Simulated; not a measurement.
BP:
```xyz
2
Lattice="0.0000 2.2682 2.2682 2.2682 0.0000 2.2682 2.2682 2.2682 0.0000" Properties=species:S:1:pos:R:3 pbc="T T T"
B      0.0000     0.0000     0.0000
P      3.4023     3.4023     3.4023
```

Relaxed with r²SCAN.

Q: Give charges and volumes of the independent atoms from Bader basins, r²SCAN in a plane-wave PAW code.

A: 

```json
[
 {"atom": "B1", "Bader charge (e)": "+0.68", "Bader volume (Å³)": "6.4"},
 {"atom": "P2", "Bader charge (e)": "-0.68", "Bader volume (Å³)": "17.0"}
]
```

Space group F-43m (zinc blende). Symmetry was held in the r²SCAN relaxation; phonons on a q-mesh show no instability.

Potentials: the earlier of the program's two PAW sets. The files were generated under PBE; for other functionals the program regenerates the frozen cores, and for LDA and PBEsol the local potential too.
